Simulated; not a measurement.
In plane-wave PAW PBEsol, AlN in the hexagonal phase (P6_3mc; Al on 2a, Al on 2b, N on 2a, N on 2b) relaxes to a = 3.103 Å, c = 10.049 Å. Al on 2a has 4 nearest neighbours from 1.89 Å (tetrahedral); Al on 2b has 4 nearest neighbours from 1.89 Å (tetrahedral); N on 2a has 4 nearest neighbours from 1.90 Å (tetrahedral); N on 2b has 4 nearest neighbours from 1.89 Å (tetrahedral). Its formation energy from the elements is -1.45 eV/atom, with no fitted shifts.

It is gapped at this level: 3.90 eV (indirect). The valence maximum lies at Γ and the conduction minimum at M (3 equivalent valleys). HSE06 on the same cell gives 5.29 eV. The electron mass is 0.39, 0.42, 0.51 mₑ (principal values).

An equation-of-state fit gives a bulk modulus of 200 GPa. The relaxed-ion elastic constants in GPa are C11 = 376, C12 = 142, C13 = 92.1, C33 = 402, C44 = 106. The elastic constants imply a Debye temperature near 916 K. Perturbation theory gives ε∞ = 4.58 (xx = yy), 4.71 (zz). Born charges are Al +2.54 to +2.59, N -2.56 e.

A made-up cell: these elements were put on the sites of a structure type. Its sites differ from those of the usual phase in this space group: another stacking or structure type. The PBEsol relaxation kept the symmetry of its start; its stability against distortions is not shown here. The references are the lowest solids computed at this level, not always the standard phases (solids in place of the gases).

Potentials: the later of the program's two PAW sets.
